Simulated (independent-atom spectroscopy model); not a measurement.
## Rb₂CuBrCl₃: X-ray fluorescence

Material: Rb₂CuBrCl₃, density 3.231 g/cm³ (from a DFT-relaxed cell). Calculated with the Sherman equation for a thick sample under monochromatic light: primary fluorescence only, ideal detector. Only a fixed set of main lines is modelled (Kα, Kβ; from Sc Lℓ, Lη, Lα, Lβ1-4,6,15, Lγ1-3; from Gd Mα and Mβ, which are rough), and Siegbahn partners within 80 eV are merged at their weighted mean. Lines under 1 keV or 0.3 % are left out.

Conditions: 59.54 keV photons, incidence 45°, take-off 45° from the surface.

| energy (keV) | assignment | relative intensity | depth (μm) |
| --- | --- | --- | --- |
| 8.041 | Cu Kα1,2 | 5.3 | 23 |
| 8.905 | Cu Kβ1,3 | 0.93 | 30 |
| 11.908 | Br Kα1,2 | 27.9 | 42 |
| 13.290 | Br Kβ1,3 | 5.7 | 56 |
| 13.375 | Rb Kα1,2 | 100.0 | 57 |
| 13.469 | Br Kβ2 | 0.44 | 58 |
| 14.958 | Rb Kβ1,3 | 12.7 | 46 |
| 15.185 | Rb Kβ2 | 1.5 | 48 |

The depth is the 1/e sampling depth of each line in this geometry.

No peak is listed for Cl: its lines are not excited, lie outside the range or fall under the cut.
